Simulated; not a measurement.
ZnSnP$_{2}$ (chalcopyrite)

```xyz
8
Lattice="-2.8512 2.8512 5.7178 2.8512 -2.8512 5.7178 2.8512 2.8512 -5.7178" Properties=species:S:1:pos:R:3 pbc="T T T"
Zn     0.0000     2.8512     2.8589
Zn     0.0000     0.0000     0.0000
Sn     2.8512     0.0000     2.8589
Sn     0.0000     0.0000     5.7178
P      1.4256     1.2988    -1.4294
P      1.4256     1.5524     4.2883
P      1.5524    -1.4256     7.1472
P      1.2988     4.2768     1.4294
```

The slice is a (100) plane (indices of the conventional cell) through the point (0.750, 0.250, 0.500) (fractional), spanned by u = [101] and v = [110] in vectors of this cell: u (5.70 Å) and v (11.44 Å, at 90° to u). It covers one period; positions are fractions (u, v).

Method: PBE (plane waves to 420 eV, PAW, scalar-relativistic). k mesh 8×8×8. These are valence fields of a PAW run, semicore shells included where kept as valence: close to a nucleus they are smooth pseudo fields. Relaxed ZnSnP2 has the space group of a phase filed in the COD or a table of measured cells, and wasn't matched to it further. ZnSnP2 was relaxed with its symmetry unable to fall.

Task: Around which element is the density of the lowest conduction band (whole band as if filled, smooth part) largest on this plane?

Result: Sn. Mean over a disc round each atom, of radius 0.45 times the shortest bond: Sn 0.032, Zn 0.004 e/Å³.

Task: Sketch the electron localisation function (ELF) on this plane as a map.

Result: 
```
v \ u  0.00  0.14  0.29  0.43  0.57  0.71  0.86
-----  ----  ----  ----  ----  ----  ----  ----
0.96      x  0.20  0.22  0.03  0.03  0.22  0.20
0.86   0.14  0.46  0.63  0.26  0.26  0.63  0.46
0.75   0.01  0.05  0.19     x     x  0.19  0.05
0.64   0.19  0.35  0.53  0.25  0.25  0.53  0.35
0.54      x  0.30  0.23  0.03  0.03  0.23  0.30
0.43   0.28  0.32  0.29  0.08  0.08  0.29  0.32
0.32   0.05  0.15  0.42  0.30  0.30  0.42  0.15
0.21   0.02  0.08  0.32  0.11  0.11  0.32  0.08
0.11   0.20  0.43  0.48  0.23  0.23  0.48  0.43
0.00      x  0.18  0.13  0.02  0.02  0.13  0.18
```

Values: electron localisation function (ELF). Points within 0.5 Å of a nucleus are blanked (x), as the pseudised field means little there.
